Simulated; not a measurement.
The cell whose phonons are given is a generated cell of Ru: the first start was made by placing the elements on the sites of a structure type, and the end was not matched to a known phase here, so it may be hypothetical. Known forms of Ru include space group No. 194.

Phonons of a relaxed structure of Ru by density-functional perturbation theory (low response-accuracy setting, no LO–TO term) at Γ and zone-boundary points with q components 0 or ½ of the primitive reciprocal vectors. Method: PBEsol (plane waves to 420 eV, PAW, scalar-relativistic). Γ-centred k-mesh 16×16×16, Fermi–Dirac smearing 0.05 eV. The values are rounded to 5 cm⁻¹; in metals and narrow-gap cells they move by 10 % and more with mesh and smearing.

```
Ru
1.0
    2.48022     0.00000     0.00000
    0.00000     2.48022     0.00000
    0.00000     0.00000     2.48022
Ru
1
Direct
  0.00000   0.00000   0.00000
```

Space group Pm-3m (No. 221), simple cubic type.

```csv
q,wavenumbers (cm⁻¹; i marks imaginary)
Γ,0 (×3)
"X (½, 0, 0)","60i (×2), 105"
"M (½, ½, 0)","85i, 40 (×2)"
"R (½, ½, ½)",155 (×3)
```

It is dynamically unstable: imaginary modes at X (½, 0, 0) (60i cm⁻¹), M (½, ½, 0) (85i cm⁻¹).

Following the mode at M (½, ½, 0): The pattern moves Ru by 1.00 (largest amplitude of each element, relative to the largest of all) and lowers the symmetry to P4/nmm (No. 129) in a cell of 2 atoms. On relaxation it does not go back: it reaches I4/mmm (No. 139), AFLOW prototype A_tI2_139_a (A_a), 0.64 eV/atom below the parent; volume -9.7 %.

```cif
data_Ru2
_chemical_formula_sum 'Ru2'
_space_group_name_H-M_alt 'I4/mmm'
_space_group_IT_number 139
_space_group_name_Hall '-I 4 2'
_cell_length_a 3.18842
_cell_length_b 3.18842
_cell_length_c 2.70920
_cell_angle_alpha 90.000
_cell_angle_beta 90.000
_cell_angle_gamma 90.000
loop_
_atom_site_label
_atom_site_type_symbol
_atom_site_symmetry_multiplicity
_atom_site_Wyckoff_symbol
_atom_site_fract_x
_atom_site_fract_y
_atom_site_fract_z
_atom_site_occupancy
Ru1 Ru 2 b 0.00000 0.00000 0.50000 1
```
(The calculation used a cell of 1 atom; values per cell refer to that cell.)

No spin polarisation in the result. A magnetic state may lie lower.
